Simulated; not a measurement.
The relaxed structure here is a generated cell of Y2Ge: the first start was made by placing the elements on the sites of a structure type, and the end was not matched to a known phase here, so it may be hypothetical.

One stationary structure of Y$_{2}$Ge. Space group Fm-3m (No. 225), anti-fluorite type. Calculation: r2SCAN (plane waves to 500 eV, PAW, scalar-relativistic).

```cif
data_Ge4Y8
_chemical_formula_sum 'Y8 Ge4'
_space_group_name_H-M_alt 'Fm-3m'
_space_group_IT_number 225
_space_group_name_Hall '-F 4 2 3'
_cell_length_a 6.89837
_cell_length_b 6.89837
_cell_length_c 6.89837
_cell_angle_alpha 90.000
_cell_angle_beta 90.000
_cell_angle_gamma 90.000
loop_
_atom_site_label
_atom_site_type_symbol
_atom_site_symmetry_multiplicity
_atom_site_Wyckoff_symbol
_atom_site_fract_x
_atom_site_fract_y
_atom_site_fract_z
_atom_site_occupancy
Y1 Y 8 c 0.25000 0.25000 0.25000 1
Ge1 Ge 4 a 0.00000 0.00000 0.00000 1
```
(The calculation used a cell of 3 atoms; values per cell refer to that cell.)

For Y2Ge, the volume per atom is 27.36 Å³ and the density comes out as 5.07 g/cm³. The band gap comes out as no gap (metallic), the density of states at the Fermi level comes out as about 0.77 states/eV/atom (0.05 eV Fermi–Dirac broadening, 12×12×12 k-mesh) and the shortest distances comes out as Ge–Y 2.99 Å; Y–Y 3.45 Å. The k-mesh comes out as 12×12×12.

No spin polarisation in the result.

The run could not lose the symmetry of its start, so the end can be a saddle point.

All atoms sit on sites fixed by symmetry, so only the cell could relax.
